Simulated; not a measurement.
This cell of MoP (WC type, space group P-6m2) is off equilibrium:

```
MoP
1.0
    3.20627     0.00000     0.00000
   -1.60314     2.77671     0.00000
    0.00000     0.00000     3.17380
Mo P
1 1
Cartesian
 -0.20789  -0.20789   0.00000
  1.60314   0.92557   1.58690
```

Method: PBEsol (plane waves to 420 eV, PAW, scalar-relativistic). k mesh 13×13×12 (Γ-centred), Fermi-Dirac smearing 0.05 eV. E stands for the smeared free energy. Compression counts positive. With partly filled bands, energies and forces of such displacements shift with the k mesh and the smearing. MoP is run without spin polarisation. MoP was relaxed with its symmetry unable to fall.

**Question.** What forces act on the atoms (eV/Å, Cartesian)?

**Answer.** 
| atom | Fx | Fy | Fz |
|---|---|---|---|
| Mo1 | 2.063 | 2.923 | 0.000 |
| P2 | -2.063 | -2.923 | 0.000 |

**Question.** Give the stress tensor in GPa and the pressure.

**Answer.** 
```
   -5.2     -9.5      0.0
   -9.5     13.0      0.0
    0.0      0.0     12.4
```
The pressure, a third of the trace, is 6.7 GPa.

**Question.** In it atom 1 sits (-0.208, -0.208, 0.000) Å away from its relaxed site. What is its energy relative to the relaxed cell?

**Answer.** 560 meV/cell.

(A displaced cell: forces are minus the slopes of the energy, force constants its curvatures, and phonons follow from these.)
